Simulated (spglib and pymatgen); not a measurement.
# ZrRh in Pm-3m

Space group Pm-3m (No. 221); a = b = c = 3.283 Å, α = β = γ = 90.00°

| atom | site | symmetry | x | y | z |
|---|---|---|---|---|---|
| Zr | 1b | m-3m | 0.5000 | 0.5000 | 0.5000 |
| Rh | 1a | m-3m | 0.0000 | 0.0000 | 0.0000 |

Decompose the zone-centre vibrations into irreducible representations and say which are IR or Raman active.

Point group m-3m, 2 atoms in the primitive cell, 6 modes. Γ = 2T1u. Acoustic: T1u. IR active: T1u. Raman active: none. Silent: none. (Labels as in phonopy's character tables, standard setting.)

Structure: Materials Project mp-2808, relaxed with DFT. Analysis: spglib and pymatgen, 0.01 Å.
